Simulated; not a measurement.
PtAs2:
```
CELL_PARAMETERS angstrom
      6.15808     0.00000     0.00000
      0.00000     6.15808     0.00000
      0.00000     0.00000    26.00000
ATOMIC_POSITIONS crystal
  Pt 0.00000 0.00000 0.50000
  Pt 0.50000 0.50000 0.50000
  As 0.13329 0.63329 0.50000
  As 0.86671 0.36671 0.50000
  As 0.63329 0.86671 0.50000
  As 0.36671 0.13329 0.50000
```
Free-standing layer in the xy plane with vacuum along z and no interaction between images.

Relaxed with PBE. Special points in fractions of this cell's reciprocal vectors: M (0.500, 0.500, 0.000); Γ (0.000, 0.000, 0.000); X (0.000, 0.500, 0.000).

Task: List the band energies nearest the Fermi level at these points for PBE with spin–orbit coupling (plane waves, PAW).

Result: In eV from the Fermi level; about four levels below and three above (degenerate sets whole), none deeper than 8.9 eV; points with the same levels are listed once.

```
k                    below                above
-  -----------------------  -------------------
M  -0.06 -0.06 -0.06 -0.06  0.04 0.04 0.04 0.04
Γ  -1.62 -1.62 -0.97 -0.97  1.56 1.56 2.13 2.13
X  -0.82 -0.82 -0.82 -0.82  1.29 1.29 1.29 1.29
```

Space group P4/mbm (planar pentagonal (Cairo)-type). The layer was typed in or built on a layer type; whether it exists free-standing was not checked. It is flat by the symmetry kept. The PBE relaxation kept the symmetry of its start; its stability against distortions is not shown here. No spin polarisation was allowed. On the k-mesh that was run, a small gap of about 0.10 eV separates filled and empty levels; semilocal functionals such as PBE tend to make gaps too small.

Potentials: the later of the program's two PAW sets.
